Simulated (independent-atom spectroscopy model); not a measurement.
Peak areas are calculated for a homogeneous solid (computed cross sections, dipole angular factors, TPP-2M paths, tabulated binding energies of the elements, no chemical shifts). The TPP-2M gap parameter is set to 0, which shortens the paths if the solid is an insulator. Listed are full shells bound by more than 14 eV, with kinetic energy above 150 eV and area above 1 % of the strongest (a doublet is listed only if both partners pass the cuts on binding and kinetic energy, and then whole if its stronger partner passes 1 %); Auger lines and the 2s levels of N, O and F are left out, and shallow levels are bands in real solids. Conditions: photon energy 1486.7 eV, 45° between source and analyser; density 7.594 g/cm³.

Problem. Which composition gives this spectrum?

| binding energy (eV) | relative intensity |
| --- | --- |
| 14.2 | 54.2 |
| 15.9 | 42.7 |
| 18.0 | 1.0 |
| 29.9 | 8.3 |
| 38.0 | 3.8 |
| 64.2 | 3.8 |
| 72.6 | 9.1 |
| 117.8 | 10.8 |
| 211.5 | 100.0 |
| 220.0 | 69.2 |
| 284.2 | 19.2 |
| 380.7 | 48.2 |
| 438.2 | 19.4 |
| 538.0 | 14.8 |

In this model the signal per atom, relative to the largest, is 1.00 for the peak at 211.5, 0.0959 for the peak at 284.2, 0.0806 for the peak at 117.8.

A. Hf₂Al₄C₅
B. Hf₅Al₃C
C. Hf₃Al₄C₆
D. Hf₃Al₃C₅

Solution. C. Assignments: 14.2 Hf 4f7/2, 15.9 Hf 4f5/2, 18.0 C 2s, 29.9 Hf 5p3/2, 38.0 Hf 5p1/2, 64.2 Hf 5s, 72.6 Al 2p, 117.8 Al 2s, 211.5 Hf 4d5/2, 220.0 Hf 4d3/2, 284.2 C 1s, 380.7 Hf 4p3/2, 438.2 Hf 4p1/2, 538.0 Hf 4s. Intensity over signal per atom gives Hf 100.0/1.00 ≈ 100, C 19.2/0.0959 ≈ 200, Al 10.8/0.0806 ≈ 130, in the ratio 3 : 6 : 4.
